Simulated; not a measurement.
hypothetical SnSe$_{2}$ (rutile)

```yaml
crystal:
  lattice:
    - [6.48169, 0.00000, 0.00000]
    - [0.00000, 6.48169, 0.00000]
    - [0.00000, 0.00000, 3.97260]
  atoms:
    - { symbol: Sn, position: [0.00000, 0.00000, 0.00000] }
    - { symbol: Sn, position: [0.50000, 0.50000, 0.50000] }
    - { symbol: Se, position: [0.30688, 0.30688, 0.00000] }
    - { symbol: Se, position: [0.80688, 0.19312, 0.50000] }
    - { symbol: Se, position: [0.19312, 0.80688, 0.50000] }
    - { symbol: Se, position: [0.69312, 0.69312, 0.00000] }
```

The relaxed cell is deformed in two ways at once: its volume V is scaled, and at that volume it is stretched along z (the c axis of the conventional cell) so that c/a changes. Fractional atomic positions are held.

Method: r2SCAN (plane waves to 500 eV, PAW, scalar-relativistic). k mesh 7×7×12 (Γ-centred), Fermi-Dirac smearing 0.05 eV. The energy includes the smearing's −TS. Stress and pressure are positive under compression. As the atoms are clamped, bonds stretch with the cell, which overstates energies and stresses. With partly filled bands, the response to shear is sensitive to the k mesh, so small differences along c/a are uncertain. At this level the bands of SnSe2 touch or barely overlap. SnSe2 was placed on the rutile prototype; in this space group it isn't among the measured cells at hand, so it is a hypothetical phase, unless it forms under other conditions; the measured ambient cells at hand have space group No. 164. SnSe2 was relaxed with its symmetry unable to fall. The zero of ΔE is the relaxed starting cell.

ΔE (meV/atom), with V/V₀ across and (c/a)/(c/a)₀ down:

| (c/a)/(c/a)₀ \ V/V₀ | 0.920 | 0.960 | 1.000 | 1.040 | 1.080 |
|---|---|---|---|---|---|
| 0.920 | 81 | 39 | 21 | 20 | 33 |
| 0.960 | 53 | 18 | 5 | 8 | 26 |
| 1.000 | 39 | 9 | 0 | 8 | 29 |
| 1.040 | 35 | 9 | 4 | 14 | 37 |
| 1.080 | 39 | 16 | 13 | 25 | 50 |

P (GPa), with V/V₀ across and (c/a)/(c/a)₀ down:

```
(c/a)/(c/a)₀ \ V/V₀  0.920  0.960  1.000  1.040  1.080
-------------------  -----  -----  -----  -----  -----
0.920                  7.9    4.2    1.3   -1.0   -2.8
0.960                  6.9    3.4    0.6   -1.6   -3.4
1.000                  6.1    2.7    0.0   -2.1   -3.8
1.040                  5.5    2.2   -0.5   -2.5   -4.1
1.080                  5.0    1.8   -0.8   -2.8   -4.4
```

Key numbers:

* **Modulus against c/a change at fixed volume, (3/4V)·∂²E/∂(ln c/a)² (fit, atoms clamped)**: 22 GPa, an upper bound as the atoms could relax
* **Lowest place on the grid**: V/V₀ = 1.000, (c/a)/(c/a)₀ = 1.000 (0 meV/atom)
* **Highest place on the grid**: V/V₀ = 0.920, (c/a)/(c/a)₀ = 0.920 (81 meV/atom)

The 25 points together took about 25 core-minutes (a rough figure).

(A scan under strain: stresses follow from slopes of the energy per volume, elastic moduli from its curvatures.)
